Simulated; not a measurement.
A geometry of GaCo away from equilibrium: step 13 of the relaxation of a generated cell, GaCo placed in the AFLOW prototype AB_tP4_129_a_c (B10, as in PbO). The numbers are results of PBEsol (plane waves to 420 eV, PAW, scalar-relativistic), not measurements. Γ-centred k-mesh 10×10×8 on the run's cell (coarser than for final values), Fermi–Dirac smearing 0.05 eV.

```xyz
4
Lattice="3.8622 0.0000 0.0000 0.0000 3.8622 0.0000 0.0000 0.0000 3.0319" Properties=species:S:1:pos:R:3:forces:R:3 pbc="T T T" free_energy=-17673.676 pressure_GPa=3.2
Ga     1.9311     0.0000     1.5160    0.0000    0.0000   -0.0002
Ga     0.0000     1.9311     1.5159    0.0000    0.0000    0.0002
Co     0.0000     0.0000     0.0000    0.0000    0.0000    0.0000
Co     1.9311     1.9311     0.0000    0.0000    0.0000    0.0000
```

Positions in Å, forces in eV/Å, free energy of the cell in eV (comparable only within this code, potentials and settings). Largest force: all forces are below 0.005 eV/Å; the geometry lies 0.01 eV/atom above the end of its relaxation.

Spin-polarised start, with parallel moments on Co.

No spin polarisation in the result: the starting moments vanished. A magnetic state may lie lower.

The run could not lose the symmetry of its start; a randomly shaken copy of 4 atoms returns to this structure.
